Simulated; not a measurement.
Zn3Se and its competing phases

These are results of DFT PBE, scalar-relativistic, plane waves, PAW, not measurements. Settings: cutoff 420 eV, Γ-centred meshes spaced at most about 0.3 Å⁻¹, and about 0.25 Å⁻¹ or finer for metals (2π included), Gaussian smearing. No spin polarisation.

Energies over the elements count from the elements' standard structures at the same level, with no fitted energy shifts.

Temperature and zero-point effects are left out. The reference form of Se is held partly by dispersion forces, which this level lacks.

The competitors are the elements and 2 reference phases of this chemical system (from databases or known types: ZnSe, ZnSe2), relaxed at the same level; other known phases may be missing.

The candidate was reached from: Cu3Pd type (P4/mmm).

Space group P4/mmm (No. 123). a = 4.388 Å, b = 4.388 Å, c = 3.709 Å, α = 90.00°, β = 90.00°, γ = 90.00°
| atom | site | symmetry | x | y | z |
| --- | --- | --- | --- | --- | --- |
| Zn | 2e | mmm. | 0.0000 | 0.5000 | 0.5000 |
| Zn | 1c | 4/mmm | 0.5000 | 0.5000 | 0.0000 |
| Se | 1a | 4/mmm | 0.0000 | 0.0000 | 0.0000 |

Q: Into what would it decompose?

A: Its formation energy is 0.131 eV/atom. The lowest competing mixture at this composition is this:

```
phase      space group             source  share of atoms  ΔE_f (eV/atom)
   Zn                -            element          0.5000         -0.0039
 ZnSe  F-43m (No. 216)  Materials Project          0.5000          -0.713
```

The lowest database cell of Zn (-0.0039) lies slightly below the reference, hence the non-zero entry.

The mixture lies at -0.358 eV/atom, and the candidate lies 0.49 eV/atom above it. The candidate matches no cell in the subsets of the Crystallography Open Database and the Materials Project at hand. A phase this far over the hull is unlikely to be made.
